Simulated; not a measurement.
A generator proposed this cell of BaAu₂.

```
Ba Au
1.0
     4.77582    0.00000    0.00000
    -2.38791    4.13598    0.00000
     0.00000    0.00000    6.88701
Ba Au
1 2
Direct
  0.00000 0.00000 0.00000
  0.66667 0.33333 0.26477
  0.33333 0.66667 0.73523
```

Theory: DFT PBE+D3(BJ), scalar-relativistic, plane waves, PAW. Cutoff 420 eV; k points 6×6×4 on the computed 3-atom cell (Γ-centred); Gaussian smearing, width 0.10 eV; no spin polarisation.

Energies over the elements count from the elements' standard structures at the same level, with no fitted energy shifts.

Question: How far from equilibrium is it?

Answer: The pressure is -1.8 GPa (the mean over three directions, positive in compression), the largest force is 0.01 eV/Å, and the energy is −0.03 eV/atom against the elements. The shortest distance is 3.31 Å.

Question: How much does it gain on relaxing, and where does it end?

Answer: Relaxing gains about 0.64 eV/atom (the start's value is from the coarse mesh, so the gain is rough) in 19 ionic steps and ends at −0.67 eV/atom on the finer mesh. The symmetry goes from P-3m1 (No. 164) to P6/mmm (No. 191). The end has the AlB2 type. The volume per atom shrinks by 39.3 %, from 45.3 to 27.5 Å³. The shortest distance goes from 3.31 Å (Ba–Au) to 2.79 Å (Au–Au). Conventional cell: a = 4.838 Å, c = 4.073 Å. Around Ba lie 12 Au at 3.46 Å and 2 Ba at 4.07 Å; Au is surrounded by 3 Au at 2.79 Å and 6 Ba at 3.46 Å.

The last run used a 12×12×12 mesh for its 3-atom cell and Gaussian smearing of 0.10 eV. These runs have no spin–orbit coupling, which can matter for Au. The relaxation can't lower the symmetry of the start. A structure relaxed within its symmetry needn't be a true minimum.

Wall-clock times with 3 atoms in the input, where recorded: PBE+D3(BJ) single point, 12 s; PBE+D3(BJ) cell relaxation (2 runs), 3.4 to 3.8 min each. They ran on one thread of Intel Xeon at 2.5 GHz (Skylake/Cascade Lake). Launch command: `dft run input.yaml --threads 1 --pin off --max-ram 2560MiB --backend cpu --events-out ev --progress --plain --runs-dir out`. The times give a sense of scale, and aren't a controlled comparison. The hosts were shared, so the times are rough. The program was a development build.
